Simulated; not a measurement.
C3H:
```
CELL_PARAMETERS angstrom
      2.51585     0.00000     0.00000
     -1.25792     2.17879     0.00000
      0.00000     0.00000    40.00000
ATOMIC_POSITIONS crystal
  C  0.00000 0.00000 0.44278
  C  0.33333 0.66667 0.45494
  C  0.33333 0.66667 0.49361
  C  0.66667 0.33333 0.50639
  C  0.66667 0.33333 0.54506
  C  0.00000 0.00000 0.55722
  H  0.00000 0.00000 0.41522
  H  0.00000 0.00000 0.58478
```
Free-standing layer in the xy plane with vacuum along z and no interaction between images.

Relaxed with r²SCAN+D4. Special points in fractions of this cell's reciprocal vectors: Γ (0.000, 0.000, 0.000); M (0.500, 0.000, 0.000); K (0.333, 0.333, 0.000).

Question: List the band energies nearest the valence-band maximum at these points for DFT-r²SCAN+D4 with PAW potentials.

Answer: In eV from the valence-band maximum; about four levels below and three above (degenerate sets whole), none deeper than 8.9 eV; … stands for higher levels left out; points with the same levels are listed once.

```tsv
k	below	above
Γ	-1.16 -1.16 0.00 0.00	3.29 3.59 …
M	-5.34 -4.53 -3.22 -3.10	…
K	-5.73 -5.09 -5.09 -4.80	…
```

Space group P-3m1 (diamond (111) sheet of 3 bilayers). The layer was typed in or built on a layer type; whether it exists free-standing was not checked. The r²SCAN+D4 relaxation kept the symmetry of its start; whether a distortion lowers the energy is not shown.

Potentials: the later of the program's two PAW sets.
